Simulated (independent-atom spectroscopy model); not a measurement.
**X-ray fluorescence of NbNiP**

Material: NbNiP, density 7.792 g/cm³ (from a DFT-relaxed cell). Calculated with the Sherman equation for a thick sample under monochromatic light: primary fluorescence only, ideal detector. Only a fixed set of main lines is modelled (Kα, Kβ; from Sc Lℓ, Lη, Lα, Lβ1-4,6,15, Lγ1-3; from Gd Mα and Mβ, which are rough), and Siegbahn partners within 80 eV are merged at their weighted mean. Lines under 1 keV or 0.3 % are left out.

Conditions: 22.163 keV photons, incidence 45°, take-off 45° from the surface.

```
energy (keV)  assignment  relative intensity  depth (μm)
       2.166    Nb Lα1,2                0.31        0.67
       7.472    Ni Kα1,2                 9.9         5.6
       8.265    Ni Kβ1,3                 1.6         6.8
      16.521      Nb Kα2                52.0          13
      16.615      Nb Kα1               100.0          13
      18.617    Nb Kβ1,3                28.6          15
      18.952      Nb Kβ2                 4.3          15
```

The depth is the 1/e sampling depth of each line in this geometry.

No peak is listed for P: its lines are not excited, lie outside the range or fall under the cut.
